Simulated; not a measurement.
Question: CaCd2As2 in space group P-3m1 (No. 164; As on 2d, Cd on 2d, Ca on 1a) is relaxed with plane-wave PAW PBE. What lattice parameters of the conventional cell result?

Answer: a = 4.448 Å, c = 7.224 Å.

Question: Give the free coordinates with the occupied sites.

Answer: In one choice of origin and axes:

```csv
atom,site,symmetry,x,y,z
As,2d,3m.,0.3333,0.6667,0.2354
Cd,2d,3m.,0.6667,0.3333,0.3659
Ca,1a,-3m.,0.0000,0.0000,0.0000
```

Question: Is it a metal or does it have a gap at this level?

Answer: A gap of 0.21 eV, direct.

The workflow started from an entry of the Crystallography Open Database (COD). Whether it is the stable phase at ambient conditions was not checked. The PBE relaxation kept the symmetry of its start; its stability against distortions is not shown here. Scalar-relativistic: spin–orbit coupling is off unless named, which matters more the heavier the elements.

Potentials: the later of the program's two PAW sets.
